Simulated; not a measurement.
A starting guess for BaTiO3:

```
CELL_PARAMETERS angstrom
      4.03578     0.00000     0.00000
      0.00000     4.03578     0.00000
      0.00000     0.00000     4.12894
ATOMIC_POSITIONS crystal
  Ti 0.50000 0.50000 0.45170
  Ba 0.00000 0.00000 0.00000
  O  0.50000 0.50000 0.89730
  O  0.50000 0.00000 0.37850
  O  0.00000 0.50000 0.37850
```

Question: What pressure and largest force component does PBE in a plane-wave PAW code find here?

Answer: 0.9 GPa and 1.86 eV/Å.

Question: Cell and atoms are relaxed under the start's symmetry. What changes?

Answer: The volume shrinks by 0.8 % and the energy changes by -75 meV/atom; space group P4mm. Structure at the end of this first relaxation, on a coarse k-mesh:
```
CELL_PARAMETERS angstrom
      3.98595     0.00000     0.00000
      0.00000     3.98595     0.00000
      0.00000     0.00000     4.19860
ATOMIC_POSITIONS crystal
  Ti 0.50000 0.50000 0.45755
  Ba 0.00000 0.00000 0.94022
  O  0.50000 0.50000 0.88923
  O  0.50000 0.00000 0.40950
  O  0.00000 0.50000 0.40950
```

The PBE relaxation kept the symmetry of its start. No spin polarisation was allowed. Scalar-relativistic: spin–orbit coupling is off unless named, which matters more the heavier the elements.

Potentials: the later of the program's two PAW sets.
